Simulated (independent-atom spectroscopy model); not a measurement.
**X-ray reflectivity of W / Si**

Calculated: specular X-ray reflectivity by Parratt recursion with Névot-Croce roughness and Henke factors; no beam divergence or background; θ is the grazing angle of incidence, not 2θ. Photon energy 6930.3 eV; layers from the top.

| layer | density (g/cm³) | thickness (nm) | roughness of its top (nm) |
| --- | --- | --- | --- |
| W | 18.63 | 5.79 | 0.93 |
| Si | 2.33 | substrate | 0.11 |

(θ (°), log₁₀ R): (0.100, -0.02), (0.150, -0.03), (0.200, -0.04), (0.250, -0.05), (0.300, -0.07), (0.350, -0.10), (0.400, -0.13), (0.450, -0.17), (0.500, -0.21), (0.550, -0.28), (0.600, -0.36), (0.650, -0.46), (0.700, -0.59), (0.750, -0.76), (0.800, -0.96), (0.850, -1.20), (0.900, -1.50), (0.950, -1.87), (1.000, -2.36), (1.050, -3.05), (1.100, -3.36), (1.150, -2.89), (1.200, -2.62), (1.250, -2.48), (1.300, -2.43), (1.350, -2.42), (1.400, -2.46), (1.450, -2.52), (1.500, -2.61), (1.550, -2.72), (1.600, -2.84), (1.650, -2.98), (1.700, -3.12), (1.750, -3.24), (1.800, -3.34), (1.850, -3.41), (1.900, -3.44), (1.950, -3.45), (2.000, -3.46), (2.050, -3.47), (2.100, -3.48), (2.150, -3.50), (2.200, -3.53), (2.250, -3.57), (2.300, -3.61), (2.350, -3.66), (2.400, -3.71), (2.450, -3.76), (2.500, -3.81), (2.550, -3.85)

The reflectivity stays below one half from 0.6° on. Away from its ends the grid shows 1 minimum deeper than 0.02 in log₁₀ R, and log₁₀ R is -3.8 at 2.55°.
